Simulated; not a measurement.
TiAs (CsCl type), relaxed with PBE (plane waves, PAW): a = 3.1955 Å, b = 3.1955 Å, c = 3.1955 Å, α = 90.00°, β = 90.00°, γ = 90.00°.

| Property | Value |
|---|---|
| ΔH_f (eV/atom) | -0.57 |
| B₀ by P(V) fit (GPa) | 121 |

**Question.** The same phase is relaxed and computed with PBEsol in the same code. What are the cell and these values now?

**Answer.** a = b = c = 3.152 Å, α = β = γ = 90.00°.

- ΔH_f (eV/atom): -0.65
- B₀ by P(V) fit (GPa): 133

Constructed cells (a structure type filled with these elements, in neither database checked): TiAs, CsCl type. Unstable at this level: TiAs, CsCl type with PBEsol. All cells were relaxed under the symmetry of their starts (and spin orders); stability against distortions was not tested throughout. Rows with no word on spin ran without spin polarisation. Scalar-relativistic: spin–orbit coupling is off unless named, which matters more the heavier the elements.

Potentials: the earlier of the program's two PAW sets. The files were generated under PBE; for other functionals the program regenerates the frozen cores, and for LDA and PBEsol the local potential too.

The program is a plane-wave DFT code.

Formation energies count from the lowest solids of the elements computed at the same level, not from gases.
